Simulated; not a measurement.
Zn8Au5, one structure, two calculations

Cell: an entry of the Crystallography Open Database (COD) whose atoms were relaxed with PBE, the cell held.

```cif
data_Zn8Au5
_symmetry_space_group_name_H-M 'I-43m'
_symmetry_Int_Tables_number 217
_cell_length_a 9.2700
_cell_length_b 9.2700
_cell_length_c 9.2700
_cell_angle_alpha 90.000
_cell_angle_beta 90.000
_cell_angle_gamma 90.000
loop_
_atom_site_label
_atom_site_type_symbol
_atom_site_symmetry_multiplicity
_atom_site_Wyckoff_symbol
_atom_site_fract_x
_atom_site_fract_y
_atom_site_fract_z
Zn1 Zn 8 c 0.1088 0.1088 0.1088
Zn5 Zn 24 g 0.3165 0.3165 0.0262
Au17 Au 8 c 0.3119 0.3119 0.3119
Au21 Au 12 e 0.3518 0.0000 0.0000
```

One atom of each set is listed; the run and its k-mesh use a cell of 26 atoms with edges of 8.03, 8.03, 8.03 Å.

First run. Computed with an electronic-structure code: DFT, PBE, plane waves and PAW, scalar-relativistic, 420 eV cutoff, Γ-centred 5×5×5 k-points, Fermi–Dirac smearing 0.05 eV.

```json
{"site": "Zn1", "V_zz (10²¹ V/m²)": "4.03", "η": "0.00"}
{"site": "Zn5", "V_zz (10²¹ V/m²)": "-4.48", "η": "0.62"}
{"site": "Au17", "V_zz (10²¹ V/m²)": "9.14", "η": "0.00"}
{"site": "Au21", "V_zz (10²¹ V/m²)": "12.35", "η": "0.93"}
```

Second run. The same atoms and settings, except that the functional is r2SCAN and the cutoff is 500 eV.

(1) What does the second run give?

## Answers

(1) 

```json
{"site": "Zn1", "V_zz": "4.03", "η": "0.00", "change of V_zz": "0.00"}
{"site": "Zn5", "V_zz": "-4.64", "η": "0.59", "change of V_zz": "-0.16"}
{"site": "Au17", "V_zz": "10.66", "η": "0.00", "change of V_zz": "+1.52"}
{"site": "Au21", "V_zz": "13.77", "η": "0.87", "change of V_zz": "+1.42"}
```

The largest change of V_zz is on Au17, from 9.14 to 10.66. In per cent, |V_zz| changes by 0 to +3 on Zn, +11 to +17 on Au (all sites that start above 2).

With no gap above 0.1 eV, as in a metal, the gradients can converge slowly in k. Spin–orbit coupling is left out, which by the program's warning shifts gradients at and beside heavy atoms such as Au by some per cent, and by up to a factor of two.
For the first run: At this cell the PBE pressure is 6 GPa, so with PBE the cell would grow if it were relaxed.
For the second run: With these PAW files V_zz is typically within 2 to 3 % of all-electron values, but misses above 10 % occur on Au, Zn.

Of two timed runs behind this (inputs of 26 atoms), the shorter took 6.2 min of wall time and the longer 11 min, on 2 threads of Arm Neoverse N1. Launch command: `dft run input.yaml --threads 2 --pin off --max-ram 5120MiB --backend cpu --events-out ev --progress --plain --runs-dir out`. The hosts were shared with other jobs. The program was a development build.
